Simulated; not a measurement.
MoPt:
```cif
data_MoPt
_chemical_formula_sum 'Pt1 Mo1'
_space_group_name_H-M_alt 'P4/mmm'
_space_group_IT_number 123
_space_group_name_Hall '-P 4 2'
_cell_length_a 2.69978
_cell_length_b 2.69978
_cell_length_c 4.08978
_cell_angle_alpha 90.000
_cell_angle_beta 90.000
_cell_angle_gamma 90.000
loop_
_atom_site_label
_atom_site_type_symbol
_atom_site_symmetry_multiplicity
_atom_site_Wyckoff_symbol
_atom_site_fract_x
_atom_site_fract_y
_atom_site_fract_z
_atom_site_occupancy
Pt1 Pt 1 a 0.00000 0.00000 0.00000 1
Mo1 Mo 1 d 0.50000 0.50000 0.50000 1
```

Relaxed with PBEsol.

Q: Which orbitals make up the states near the Fermi level in PBEsol in a plane-wave PAW code?

A: Within 0.5 eV of the Fermi level: Mo 4d 65 %, Pt 5d 29 %. Projections are on Löwdin-orthogonalised atomic valence shells; empty p or d shells of many metals are not among them.

Q: Tabulate the density of states.

A: States/eV per cell of 2 atoms, in 0.25 eV bins, energy from the Fermi level.

| E (eV) | total | Pt 5d | Mo 4d | Pt 6s |
|---|---|---|---|---|
| -7.85 | 0.33 | 0.04 | 0.02 | 0.17 |
| -7.60 | 0.42 | 0.08 | 0.04 | 0.20 |
| -7.35 | 0.88 | 0.27 | 0.19 | 0.30 |
| -7.10 | 0.86 | 0.33 | 0.18 | 0.24 |
| -6.85 | 1.12 | 0.54 | 0.25 | 0.22 |
| -6.60 | 1.94 | 1.13 | 0.44 | 0.22 |
| -6.35 | 2.85 | 1.81 | 0.63 | 0.21 |
| -6.10 | 3.15 | 2.04 | 0.73 | 0.15 |
| -5.85 | 3.05 | 2.00 | 0.71 | 0.11 |
| -5.60 | 2.91 | 1.99 | 0.63 | 0.08 |
| -5.35 | 2.25 | 1.64 | 0.44 | 0.04 |
| -5.10 | 2.21 | 1.66 | 0.45 | 0.04 |
| -4.85 | 2.85 | 2.17 | 0.54 | 0.06 |
| -4.60 | 2.30 | 1.73 | 0.43 | 0.08 |
| -4.35 | 2.01 | 1.52 | 0.33 | 0.09 |
| -4.10 | 2.11 | 1.55 | 0.38 | 0.09 |
| -3.85 | 2.08 | 1.41 | 0.51 | 0.08 |
| -3.60 | 1.82 | 1.25 | 0.44 | 0.06 |
| -3.35 | 2.10 | 1.46 | 0.50 | 0.06 |
| -3.10 | 3.22 | 2.13 | 0.86 | 0.09 |
| -2.85 | 2.72 | 1.47 | 1.02 | 0.06 |
| -2.60 | 2.90 | 1.23 | 1.42 | 0.05 |
| -2.35 | 2.56 | 0.94 | 1.36 | 0.06 |
| -2.10 | 2.35 | 0.89 | 1.21 | 0.05 |
| -1.85 | 2.17 | 0.81 | 1.11 | 0.04 |
| -1.60 | 1.98 | 0.69 | 1.04 | 0.04 |
| -1.35 | 1.87 | 0.50 | 1.14 | 0.03 |
| -1.10 | 1.32 | 0.31 | 0.84 | 0.02 |
| -0.85 | 1.01 | 0.25 | 0.64 | 0.02 |
| -0.60 | 1.00 | 0.23 | 0.66 | 0.02 |
| -0.35 | 1.27 | 0.32 | 0.83 | 0.01 |
| -0.10 | 1.61 | 0.47 | 1.03 | 0.01 |
| 0.15 | 1.94 | 0.64 | 1.22 | 0.01 |
| 0.40 | 1.96 | 0.56 | 1.30 | 0.02 |
| 0.65 | 2.25 | 0.66 | 1.47 | 0.03 |
| 0.90 | 1.76 | 0.32 | 1.31 | 0.03 |
| 1.15 | 1.55 | 0.22 | 1.20 | 0.04 |
| 1.40 | 1.60 | 0.20 | 1.27 | 0.05 |
| 1.65 | 2.13 | 0.30 | 1.64 | 0.09 |
| 1.90 | 2.49 | 0.41 | 1.83 | 0.14 |
| 2.15 | 2.34 | 0.37 | 1.72 | 0.12 |
| 2.40 | 1.78 | 0.26 | 1.28 | 0.11 |
| 2.65 | 1.44 | 0.18 | 0.99 | 0.11 |
| 2.90 | 0.95 | 0.10 | 0.56 | 0.12 |
| 3.15 | 0.70 | 0.08 | 0.34 | 0.11 |
| 3.40 | 0.60 | 0.06 | 0.26 | 0.10 |
| 3.65 | 0.56 | 0.05 | 0.22 | 0.10 |
| 3.90 | 0.53 | 0.04 | 0.19 | 0.10 |
| 4.15 | 0.50 | 0.03 | 0.16 | 0.10 |
| 4.40 | 0.49 | 0.03 | 0.14 | 0.09 |
| 4.65 | 0.47 | 0.02 | 0.12 | 0.09 |

The start of the workflow was typed in or built on a structure type; neither database checked (COD, Materials Project) lists it. Whether it is the stable phase at ambient conditions was not checked. Symmetry was held in the PBEsol relaxation; of distortions, only those at the zone centre were tested. No spin polarisation was allowed. Spin–orbit coupling is left out wherever it is not named.

Potentials: the earlier of the program's two PAW sets. The files were generated under PBE; for other functionals the program regenerates the frozen cores, and for LDA and PBEsol the local potential too.
